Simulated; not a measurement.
The relaxed structure here is a generated cell of TiAl: the first start was made by placing the elements on the sites of a structure type, and the end was not matched to a known phase here, so it may be hypothetical. Known forms of TiAl include space group No. 123.

One stationary structure of TiAl. Space group Fd-3m (No. 227), AFLOW prototype AB_cF16_227_a_b (B32, as in NaTl). These are PBE (plane waves to 420 eV, PAW, scalar-relativistic) values and carry that method's errors.

```cif
data_Al2Ti2
_chemical_formula_sum 'Al2 Ti2'
_space_group_name_H-M_alt 'P 1'
_space_group_IT_number 1
_cell_length_a 4.51225
_cell_length_b 4.51225
_cell_length_c 4.51225
_cell_angle_alpha 60.000
_cell_angle_beta 60.000
_cell_angle_gamma 60.000
loop_
_space_group_symop_operation_xyz
  'x, y, z'
loop_
_atom_site_label
_atom_site_type_symbol
_atom_site_fract_x
_atom_site_fract_y
_atom_site_fract_z
_atom_site_occupancy
Al1 Al 0.25000 0.25000 0.25000 1
Al2 Al 0.00000 0.00000 0.00000 1
Ti1 Ti 0.50000 0.50000 0.50000 1
Ti2 Ti 0.75000 0.75000 0.75000 1
```

| Item | Result |
|---|---|
| Volume per atom | 16.24 Å³ |
| Density | 3.83 g/cm³ |
| Band gap | zero (metallic) |
| Density of states at the Fermi level | about 1.6 states/eV/atom (0.05 eV Fermi–Dirac broadening, 13×13×13 k-mesh) |
| Shortest distances | Ti–Ti 2.76 Å; Al–Ti 2.76 Å; Al–Al 2.76 Å |
| k-mesh | 13×13×13 |

No spin polarisation in the result. A magnetic state may lie lower.

The run could not lose the symmetry of its start: the end is stationary, and may be a saddle point rather than a minimum.

All atoms sit on sites fixed by symmetry, so only the cell could relax.
